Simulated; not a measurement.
ScAl₃N₄ in space group P-6m2 (No. 187; Pearson symbol hP8) at seven volumes, the unnamed program at the PBEsol level (PAW), shape and atoms relaxed at each. One row is withheld.

```
V (Å³/atom)  P (GPa)
-----------  -------
9.725          22.41
10.046         13.79
10.366          6.38
10.687          0.01
11.008         -5.46
11.328        -10.15
11.649             ?
```

Fit the shown pressures and predict the withheld one.

Third-order Birch–Murnaghan: P = (3/2)B₀(x^(7/2) − x^(5/2))[1 + (3/4)(B′ − 4)(x − 1)] with x = (V₀/V)^(2/3). Least squares on the six rows gives V₀ = 10.688 Å³/atom, B₀ = 196.3 GPa, B′ = 4.03. At V = 11.649, x = 0.9442 and P = -14.21 GPa. The run itself gave -14.17 GPa.

The start of the workflow was typed in or built on a structure type; neither database checked (COD, Materials Project) lists it. Whether it is the stable phase at ambient conditions was not checked. The PBEsol relaxation kept the symmetry of its start; whether a distortion lowers the energy is not shown. The run is not spin-polarised.

Potentials: the earlier of the program's two PAW sets. The files were generated under PBE; for other functionals the program regenerates the frozen cores, and for LDA and PBEsol the local potential too.
